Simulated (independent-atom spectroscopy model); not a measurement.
Model calculation of the angle-resolved photoelectron peak ratio of a uniform film on a substrate, with effective attenuation lengths from TPP-2M inelastic mean free paths (nominal band gaps) corrected for elastic scattering by the single-scattering albedo, Dirac-Hartree-Slater cross sections, magic-angle geometry in the dipole approximation. Angles are from the surface normal. Film BaTiO₃ (5.4 g/cm³) on SiC (3.21 g/cm³), photon energy 1486.7 eV, peaks Ba 3d5/2 (film) and C 1s (substrate).

Attenuation lengths: 1.24 nm for the film peak in the film, 1.93 nm for the substrate peak in the film and 2.32 nm in the substrate.

Q: The model is R = R∞·[1 − exp(−d/(L_f cos θ))]/exp(−d/(L_s cos θ)), with L_f and L_s the lengths of the film and substrate peaks in the film, and R∞ = 3.956 the ratio of the two bulk signals. How thick is the film?

| emission angle (°) | film/substrate ratio |
| --- | --- |
| 0 | 4.12 |
| 10 | 4.20 |
| 20 | 4.44 |
| 30 | 4.90 |
| 40 | 5.72 |
| 45 | 6.34 |
| 50 | 7.20 |
| 55 | 8.42 |

A: d = 1.1 nm. At normal emission 1 − exp(−d/L_f) = 0.588 and exp(−d/L_s) = 0.565, which gives R ≈ 4.12.
